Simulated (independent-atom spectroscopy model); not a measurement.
Calculated for a thin film: kinematic factor at the mean atomic weight, Rutherford cross section in the laboratory frame with L'Ecuyer screening, area = atoms × cross section. Energy loss, isotope splitting and nuclear resonances are left out, resolution is ideal, and atoms about as light as the ion give no peak. Conditions: 0.3 MeV ¹H ions, scattering angle 150°.

Problem. Which composition gives this spectrum?

```
energy (keV)  relative intensity
       173.8                 3.9
       219.2                 5.3
       237.1                66.5
       265.7                33.5
       280.5               100.0
```

In this model the signal per atom, relative to the largest, is 0.0130 for the peak at 173.8, 0.0532 for the peak at 219.2, 0.0950 for the peak at 237.1, 0.335 for the peak at 265.7, 1.00 for the peak at 280.5.

A. Li₃Fe₂P₂C₂O₁₄
B. Li₃FePCO₇
C. Li₂FePCO₇
D. LiFePCO₇

Solution. B. Assignments: 173.8 Li, 219.2 C, 237.1 O, 265.7 P, 280.5 Fe. Intensity over signal per atom gives Li 3.9/0.0130 ≈ 300, C 5.3/0.0532 ≈ 100, O 66.5/0.0950 ≈ 700, P 33.5/0.335 ≈ 100, Fe 100.0/1.00 ≈ 100, in the ratio 3 : 1 : 7 : 1 : 1.
